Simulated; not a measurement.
## Property card for two-dimensional Ge2H

Ge2H:
```yaml
crystal:
  lattice:
    - [4.06645, 0.00000, 0.00000]
    - [-2.03323, 3.52165, 0.00000]
    - [0.00000, 0.00000, 41.00000]
  atoms:
    - { symbol: Ge, position: [0.66667, 0.33333, 0.45067] }
    - { symbol: Ge, position: [0.00000, 0.00000, 0.46987] }
    - { symbol: Ge, position: [0.00000, 0.00000, 0.53013] }
    - { symbol: Ge, position: [0.33333, 0.66667, 0.54933] }
    - { symbol: H, position: [0.66667, 0.33333, 0.41268] }
    - { symbol: H, position: [0.33333, 0.66667, 0.58732] }
```
The layer is periodic in x and y and isolated along z.

Method: DFT-PBE with PAW potentials. Lattice and atoms are relaxed at this level; other levels are named.

Structure:

- In-plane lattice = a = 4.066 Å
- Distance between the outermost nuclei = 7.16 Å

Electronic structure:

Band gap: 0.59 eV (direct)
Valence-band maximum: at Γ
Conduction-band minimum: at Γ
Ionisation potential (Kohn–Sham): 4.64 eV
Electron affinity (Kohn–Sham): 4.05 eV
Electron effective mass, in the valley at Γ: 0.068 mₑ
Hole effective mass, in the valley at Γ: band 1: 0.62 mₑ; band 2: 0.041 mₑ
Electron effective mass with spin–orbit coupling, in the valley at Γ: 0.067 mₑ
Hole effective mass with spin–orbit coupling, in the valley at Γ: 0.067 mₑ
Gap with spin–orbit coupling: 0.50 eV

Space group P-3m1 (diamond (111) sheet of 2 bilayers). The layer was typed in or built on a layer type; whether it exists free-standing was not checked. The cell was relaxed with PBE under the symmetry of its start; whether a distortion lowers the energy is not shown. Spin–orbit coupling is left out wherever it is not named.

Potentials: the later of the program's two PAW sets.
